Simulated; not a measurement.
AlAs (zinc blende)

```xyz
2
Lattice="0.0000 2.8383 2.8383 2.8383 0.0000 2.8383 2.8383 2.8383 0.0000" Properties=species:S:1:pos:R:3 pbc="T T T"
As     4.2574     4.2574     4.2574
Al     0.0000     0.0000     0.0000
```

The slice is a {110} plane (indices of the conventional cell) through the point (0.000, 0.000, 0.000) (fractional), spanned by u = [100] and v = [1 -1 -1] in vectors of this cell: u (4.01 Å) and v (5.68 Å, at 90° to u). It covers one period; positions are fractions (u, v).

Computed with r2SCAN (plane waves to 500 eV, PAW, scalar-relativistic). k mesh 10×10×10. These are valence fields of a PAW run, semicore shells included where kept as valence: close to a nucleus they are smooth pseudo fields. AlAs was relaxed with its symmetry unable to fall. The PAW data are the program's earlier set.

### Question
Around which element is the density of the highest valence band (whole band, smooth part) largest on this plane?

### Answer
As. Mean over a disc round each atom, of radius 0.45 times the shortest bond: As 0.111, Al 0.034 e/Å³.

### Question
The ELF has a maximum in the middle third of the As–Al line. Where, and how high?

### Answer
0.93, 1.4 Å from As.

### Question
What is the valence density on the shortest As–Al line in this plane (2.46 Å), at its midpoint?

### Answer
0.48 e/Å³.

### Question
Predict the map of the density of the lowest conduction band (whole band as if filled, smooth part) on the slice.

### Answer
```tsv
v \ u	0.00	0.10	0.20	0.30	0.40	0.50	0.60	0.70	0.80	0.90
0.93	0.028	0.060	0.099	0.073	0.048	0.041	0.048	0.073	0.099	0.060
0.86	0.069	0.084	0.088	0.068	0.052	0.047	0.052	0.068	0.088	0.084
0.79	0.052	0.056	0.057	0.054	0.050	0.049	0.050	0.054	0.057	0.056
0.71	0.029	0.032	0.037	0.043	0.047	0.049	0.047	0.043	0.037	0.032
0.64	0.021	0.022	0.028	0.036	0.044	0.047	0.044	0.036	0.028	0.022
0.57	0.018	0.019	0.023	0.030	0.037	0.041	0.037	0.030	0.023	0.019
0.50	0.017	0.018	0.021	0.026	0.033	0.036	0.033	0.026	0.021	0.018
0.43	0.018	0.018	0.023	0.034	0.045	0.049	0.045	0.034	0.023	0.018
0.36	0.021	0.022	0.031	0.057	0.078	0.076	0.078	0.057	0.031	0.022
0.29	0.029	0.028	0.036	0.070	0.072	0.048	0.072	0.070	0.036	0.028
0.21	0.052	0.043	0.033	0.053	0.068	0.048	0.068	0.053	0.033	0.043
0.14	0.069	0.059	0.035	0.032	0.062	0.076	0.062	0.032	0.035	0.059
0.07	0.028	0.037	0.047	0.035	0.040	0.049	0.040	0.035	0.047	0.037
0.00	0.015	0.029	0.071	0.058	0.040	0.036	0.040	0.058	0.071	0.029
```

Values: density of the lowest conduction band (whole band as if filled, smooth part) in e/Å³.
